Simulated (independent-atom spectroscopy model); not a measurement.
Angle-resolved photoemission from 0.52 nm TaN on InP

Model calculation of the angle-resolved photoelectron peak ratio of a uniform film on a substrate, with effective attenuation lengths from TPP-2M inelastic mean free paths (nominal band gaps) corrected for elastic scattering by the single-scattering albedo, Dirac-Hartree-Slater cross sections, magic-angle geometry in the dipole approximation. Angles are from the surface normal. Film TaN (12.8 g/cm³) on InP (4.81 g/cm³), photon energy 1486.7 eV, peaks Ta 4d5/2 (film) and In 3d5/2 (substrate).

Attenuation lengths: 1.46 nm for the film peak in the film, 1.26 nm for the substrate peak in the film and 1.98 nm in the substrate.

The ratio is R = R∞·[1 − exp(−d/(L_f cos θ))]/exp(−d/(L_s cos θ)), with L_f and L_s the first two lengths and R∞ = 1.037 the ratio of the bulk signals, which holds the third.

```csv
emission angle (°),film/substrate ratio
0,0.469
10,0.478
20,0.507
30,0.563
40,0.660
45,0.735
50,0.838
55,0.984
```
